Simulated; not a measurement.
hypothetical WTe2 (rutile type, space group P4_2/mnm)

```yaml
crystal:
  lattice:
    - [6.59630, 0.00000, 0.00000]
    - [0.00000, 6.59630, 0.00000]
    - [0.00000, 0.00000, 3.57721]
  atoms:
    - { symbol: W, position: [0.50000, 0.50000, 0.50000] }
    - { symbol: W, position: [0.00000, 0.00000, 0.00000] }
    - { symbol: Te, position: [0.78498, 0.78498, 0.50000] }
    - { symbol: Te, position: [0.28498, 0.71502, 0.00000] }
    - { symbol: Te, position: [0.71502, 0.28498, 0.00000] }
    - { symbol: Te, position: [0.21502, 0.21502, 0.50000] }
```

Equation-of-state scan: isotropic scaling of the cell above, V₀ being its volume. The atoms relax within the cell's symmetry.

Calculation: PBEsol (plane waves to 420 eV, PAW, scalar-relativistic). k mesh 7×7×13 (Γ-centred), Fermi-Dirac smearing 0.05 eV. Compression counts positive. Spin-orbit coupling is left out, though Te and W are heavy. WTe2 is run without spin polarisation. WTe2 was placed on the rutile prototype; in this space group it isn't among the measured cells at hand, so it is a hypothetical phase, unless it forms under other conditions; the measured ambient cells at hand have space group No. 31. WTe2 was relaxed with its symmetry unable to fall.

At one point of the scan the stress tensor (GPa) is:

```
   -5.4      0.0      0.0
    0.0     -5.4      0.0
    0.0      0.0     -4.1
```

**Question.** Which point is it?
A) V/V₀ = 1.030
B) V/V₀ = 1.045
C) V/V₀ = 1.015
D) V/V₀ = 1.060

**Answer.** D, V/V₀ = 1.060

(Under strain, the slope of the energy per volume gives the stress and its curvature an elastic modulus.)
